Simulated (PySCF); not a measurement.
## C3H4BrF (SMILES C/C(F)=C\Br): properties at several levels of theory

| quantity | value | level | conditions |
|---|---|---|---|
| dipole moment | 0.99 D | CAM-B3LYP/def2-TZVP, PySCF | [1] |
| dipole moment | 0.96 D | PBE/def2-TZVP, PySCF | [1] |
| highest occupied level | -8.36 eV | CAM-B3LYP/def2-TZVP, PySCF | [1] |
| highest occupied level | -5.86 eV | PBE/def2-TZVP, PySCF | [1] |
| mean static polarisability | 56.2 bohr³ | CAM-B3LYP/def2-TZVP, PySCF | [1] |
| mean static polarisability | 58.3 bohr³ | PBE/def2-TZVP, PySCF | [1] |
| orbital gap | 9.47 eV | CAM-B3LYP/def2-TZVP, PySCF | [1] |
| orbital gap | 4.80 eV | PBE/def2-TZVP, PySCF | [1] |

[1] gas phase, geometry B3LYP-D3(BJ)/def2-SVP.

Each value carries the errors of the level beside it; levels differ from row to row.
